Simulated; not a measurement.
BN:
```xyz
12
Lattice="4.4205 0.0000 0.0000 0.0000 4.4205 0.0000 0.0000 0.0000 4.4205" Properties=species:S:1:pos:R:3 pbc="T T T"
B      1.1051     0.0000     2.2102
B      2.2102     1.1051     0.0000
B      2.2102     3.3153     0.0000
B      3.3153     0.0000     2.2102
B      0.0000     2.2102     3.3153
B      0.0000     2.2102     1.1051
N      1.1051     2.2102     0.0000
N      0.0000     1.1051     2.2102
N      0.0000     3.3153     2.2102
N      3.3153     2.2102     0.0000
N      2.2102     0.0000     3.3153
N      2.2102     0.0000     1.1051
```

Relaxed with r²SCAN.

### Question
Give charges and volumes of the independent atoms from Bader basins, DFT-r²SCAN with PAW potentials.

### Answer


```tsv
atom	Bader charge (e)	Bader volume (Å³)
B1	+2.26	1.7
N7	-2.26	12.7
```

Space group Pm-3n. The start of the workflow was typed in or built on a structure type; neither database checked (COD, Materials Project) lists it. It is not the phase usual at ambient conditions (space group No. 186, 194, 216). The r²SCAN relaxation kept the symmetry of its start; its stability against distortions is not shown here.

Potentials: the later of the program's two PAW sets.
